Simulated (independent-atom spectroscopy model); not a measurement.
## X-ray reflectivity of GaAs / Si

Calculated: specular X-ray reflectivity by Parratt recursion with Névot-Croce roughness and Henke factors; no beam divergence or background; θ is the grazing angle of incidence, not 2θ. Photon energy 8047.8 eV; layers from the top.

```csv
layer,density (g/cm³),thickness (nm),roughness of its top (nm)
GaAs,4.88,18.4,0.78
Si,2.33,substrate,0.54
```

```
θ (°)  log₁₀ R
  0.1    -0.01
 0.15    -0.02
  0.2    -0.02
 0.25    -0.06
  0.3    -0.24
 0.35    -1.02
  0.4    -1.75
 0.45    -1.48
  0.5    -1.83
 0.55    -2.72
  0.6    -2.58
 0.65    -2.35
  0.7    -2.58
 0.75    -3.28
  0.8    -3.57
 0.85    -3.10
  0.9    -3.12
 0.95    -3.55
    1    -4.53
 1.05    -3.94
  1.1    -3.68
 1.15    -3.85
  1.2    -4.52
 1.25    -5.21
  1.3    -4.38
 1.35    -4.28
  1.4    -4.59
 1.45    -5.64
  1.5    -5.44
 1.55    -4.87
  1.6    -4.89
 1.65    -5.34
  1.7    -7.29
 1.75    -5.74
  1.8    -5.40
 1.85    -5.52
  1.9    -6.11
 1.95    -7.08
    2    -6.12
 2.05    -5.95
```

The reflectivity stays below one half from 0.35° on. Away from its ends the grid shows 8 minima deeper than 0.02 in log₁₀ R, and log₁₀ R is -5.9 at 2.05°.
